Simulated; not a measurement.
K₂NaGaP₂ in space group Ibam (No. 72; K on 8j, Na on 4a, Ga on 4b, P on 8j) at seven volumes, the unnamed program at the PBEsol level (PAW), shape and atoms relaxed at each. One row is withheld.

```
V (Å³/atom)  P (GPa)  gap on the k-mesh (eV)
-----------  -------  ----------------------
22.720          3.06                    1.53
23.469          1.83                    1.52
24.218             ?                       ?
24.967          0.00                    1.42
25.716         -0.67                    1.29
26.465         -1.20                    1.17
27.214         -1.62                    1.05
```

Question: Fit the shown pressures and predict the withheld one.

Answer: Third-order Birch–Murnaghan: P = (3/2)B₀(x^(7/2) − x^(5/2))[1 + (3/4)(B′ − 4)(x − 1)] with x = (V₀/V)^(2/3). Least squares on the six rows gives V₀ = 24.965 Å³/atom, B₀ = 24.49 GPa, B′ = 6.05. At V = 24.218, x = 1.0205 and P = 0.82 GPa. The run itself gave 0.82 GPa.

Question: Do the same for the gap.

Answer: A parabola in y = ln(V/V₀) gives E_g = 1.40 + (-2.9)y + (-16)y² eV; at y = -0.0304 that is 1.47 eV. The run gave 1.49 eV.

The first step of the workflow began from a Materials Project structure, measured or hypothetical; the Crystallography Open Database files this formula in space group No. 72, but the cells were not matched. Its standing as an ambient phase is unchecked. The PBEsol relaxation kept the symmetry of its start; whether a distortion lowers the energy is not shown. Spin–orbit coupling is left out wherever it is not named.

Potentials: the later of the program's two PAW sets.
